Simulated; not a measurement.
ThP in the zincblende structure

Computed with an electronic-structure code (plane waves, PAW, 420 eV cutoff): LDA, scalar-relativistic, no spin polarisation, 8×8×8 k-mesh, Gaussian smearing of 0.05 eV; PAW files: the program's generated set soft_2.

```
Th P
1.0
     0.00000    3.16964    3.16964
     3.16964    0.00000    3.16964
     3.16964    3.16964    0.00000
Th P
1 1
Cartesian
  0.0000 0.0000 0.0000
  1.5848 1.5848 1.5848
```

This is a trial structure; measured cells of the compound in the Crystallography Open Database are in space group Fm-3m (rock salt).

The run above is the reference. The same cell was run again with other input settings; several of them aren't fit for production, so the rows show the settings' effect and aren't properties of the material.

| keys changed | outcome | ΔE (meV/atom) | P (GPa) | gap on the mesh (eV) | cell moment (μB) | largest force component (eV/Å) | SCF iterations | rough core-seconds | new warnings |
| --- | --- | --- | --- | --- | --- | --- | --- | --- | --- |
| none (reference) | converged | 0.0 | 0.0 | metal | – | 0.000 | – | – | – |
| scf.occupations.method: "gaussian" → "methfessel_paxton"; scf.occupations.width: 0.05 → 0.1 | converged | -0.1 | 0.0 | metal | – | 0.000 | 7 | 5 | – |
| scf.mixing.algorithm: "anderson"; scf.mixing.beta: 0.5; scf.algorithm: "density_mixing" | converged | 0.0 | 0.0 | metal | – | 0.000 | 6 | 5 | – |

These changes also left energy (to 0.1 meV/atom), pressure, gap, moment and forces as in the reference: scf.mixing.preconditioner: "ldos" | scf.algorithm: "density_mixing" | accuracy: "medium".

ΔE is the energy with the smearing extrapolated to zero. It is left out where the change alters the Hamiltonian or the spin treatment. The varied runs start from atomic densities (corrected by the program's trained start where that serves), with the default search for lower states unless a row changes it.

(1) What happens with these changes: basis.ecutwfc: 420 → "18.4 Ry"; scf.eigensolver.kind: "davidson"; basis.precision: "f64"?

(2) What happens with these changes: kpoints.mp_grid.grid: [8, 8, 8] → [3, 3, 3]; scf.convergence.dr2_threshold: 1e-06; hamiltonian.hubbard: {"sites": [{"species": "Th", "l": "f", "u_eff": 8.0}], "double_counting": "fll"}?

Answers:

(1) outcome converged, ΔE (meV/atom) 328.1, P (GPa) 0.2, gap on the mesh (eV) metal, largest force component (eV/Å) 0.000, SCF iterations 7, rough core-seconds 4, new warnings cutoff below recommended.

(2) outcome converged, P (GPa) 2.6, gap on the mesh (eV) metal, largest force component (eV/Å) 0.000, SCF iterations 6, rough core-seconds 2.9, new warnings filled band counts differ across k points; force scf threshold loose; stress scf threshold loose.

Changing scf.mixing.preconditioner only steers the path to self-consistency, so the energy stays within 0.5 meV/atom.

Changing scf.algorithm only steers the path to self-consistency, so the energy stays within 0.5 meV/atom.

1 further run (cut off, refused for memory, with changed atoms or starts, or in doubt) is left out.

Of the reference: These numbers lack spin–orbit coupling. The cell is a metal with an odd number of electrons, and spin polarisation wasn't tried.

Hardware used for the timed runs behind this: 4 threads of Arm Neoverse N1. The hosts were shared with other jobs. The program was a development build.
